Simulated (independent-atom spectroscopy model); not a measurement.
## Microprobe k-ratios of GdCBr

Material: GdCBr, density 5.993 g/cm³ (from a DFT-relaxed cell). k-ratios are calculated against notional pure-element standards by Monte Carlo with 8000 tracks; absorption is included, secondary fluorescence is not, and H to Be give no line. Absorption of lines under 1 keV comes from tables that are poor there, so their k-ratios are uncertain by tens of per cent; lines near an edge of the matrix are ill-defined too.

Beam 15 keV at normal incidence, take-off angle 52.5°.

```tsv
line	mass share (%)	k-ratio	k / mass fraction	escaping fraction	mean depth (nm)
Gd Lα	63.1	0.583	0.92	0.97	220
C Kα	4.8	0.0153	0.32	0.11	330
Br Lα	32.1	0.213	0.66	0.51	300
```

Run: 5.2 s of CPU time on 1 thread of Intel(R) Xeon(R) Processor @ 2.60GHz (shared host), peak memory 0.87 GiB. The time includes the standards where they had not yet been cached.
